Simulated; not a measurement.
How far is this SnBrCl3 from the hull?

The calculation used DFT PBE, scalar-relativistic, plane waves, PAW. All cells share a 420 eV cutoff and Γ-centred k meshes spaced about 0.3 Å⁻¹ or finer (0.25 for metals, 2π included). No spin polarisation.

Formation energies are uncorrected and refer to the elements' standard structures at the same level (Cl₂ as a molecule). The references include grey tin and crystalline Br.

These are static total energies at zero pressure. Weakly bound directions are ill-defined at this level, which has no dispersion term (SnBrCl3 Pmn2_1, SnBr4 P2_1/c, SnCl4 P2_1/c). The reference form of Br is held partly by dispersion forces, which this level lacks.

The competitors are the elements and 7 reference phases of this chemical system (from databases or known types: Br2Cl3, BrCl, SnBr2, SnBr4, SnCl, SnCl2, SnCl4), relaxed at the same level; other known phases may be missing.

The candidate was reached from: a cell proposed by chemical analogy.

```xyz
10
Lattice="9.1368 0.0000 0.0000 0.0000 7.0451 0.0000 0.0000 0.0000 7.3580" Properties=species:S:1:pos:R:3 pbc="T T T"
Sn    4.5684    1.1075    3.7191
Sn    0.0000    5.9376    0.0401
Br    4.5684    1.6862    6.1111
Br    0.0000    5.3589    2.4321
Cl    4.5684    5.8514    3.3899
Cl    6.4510    1.9846    2.6721
Cl    2.6857    1.9846    2.6721
Cl    0.0000    1.1937    7.0689
Cl    1.8826    5.0605    6.3511
Cl    7.2541    5.0605    6.3511
```

Task: Where does it stand against these competitors?

Result: Too close to call. Its formation energy is -0.910 eV/atom. The lowest competing mixture at this composition is this:

```tsv
phase	space group	source	share of atoms	ΔE_f (eV/atom)
SnBr4	P2_1/c (No. 14)	Materials Project	0.2500	-0.688
SnCl4	P2_1/c (No. 14)	Materials Project	0.7500	-0.986
```

The mixture lies at -0.911 eV/atom, and the candidate lies level with it within the noise. The candidate matches no cell in the subsets of the Crystallography Open Database and the Materials Project at hand.
